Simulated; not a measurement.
HgS (cinnabar type, space group P3_221)

```xyz
6
Lattice="4.4649 0.0000 0.0000 -2.2325 3.8667 0.0000 0.0000 0.0000 9.7582" Properties=species:S:1:pos:R:3 pbc="T T T"
Hg     3.4345     0.0000     6.5055
Hg     2.7477     2.9743     3.2527
Hg     0.5152     0.8924     0.0000
S      1.9953     0.0000     1.6264
S      3.4673     1.7280     8.1319
S      1.2348     2.1388     4.8791
```

A phonon eigenvector at Γ is frozen into this cell: atom i moves by Q times the vector below, so Q is the largest atomic displacement, in Å. The cell is held.

```json
[
 {"atom": "Hg1", "x": "0.000", "y": "0.997", "z": "-0.077"},
 {"atom": "Hg2", "x": "-0.863", "y": "-0.499", "z": "-0.077"},
 {"atom": "Hg3", "x": "0.863", "y": "-0.499", "z": "-0.077"},
 {"atom": "S4", "x": "0.000", "y": "-0.833", "z": "0.482"},
 {"atom": "S5", "x": "0.721", "y": "0.416", "z": "0.482"},
 {"atom": "S6", "x": "-0.721", "y": "0.416", "z": "0.482"}
]
```

The numbers are results of PBE (plane waves to 420 eV, PAW, scalar-relativistic), not measurements. k mesh 9×9×4 (Γ-centred), Fermi-Dirac smearing 0.05 eV. Energies are smeared free energies. HgS was relaxed with its symmetry unable to fall. Spin-orbit coupling is left out, though Hg is heavy. The relaxed volume of HgS is well above the measured one; the method has no dispersion term. The zero of ΔE is the undisplaced structure.

```tsv
Q (Å)	ΔE (meV/cell)
-0.280	118.5
-0.187	51.6
-0.093	12.7
0.000	0.0
0.093	12.7
0.187	51.6
0.280	118.5
```

### Question
Which DFPT wavenumber at Γ belongs to this mode?
A) 291 cm⁻¹
B) 34 cm⁻¹
C) 270 cm⁻¹
D) 78 cm⁻¹

### Answer
B, 34 cm⁻¹. The curvature of the scan gives 34 cm⁻¹

(A displaced cell: forces are minus the slopes of the energy, force constants its curvatures, and phonons follow from these.)
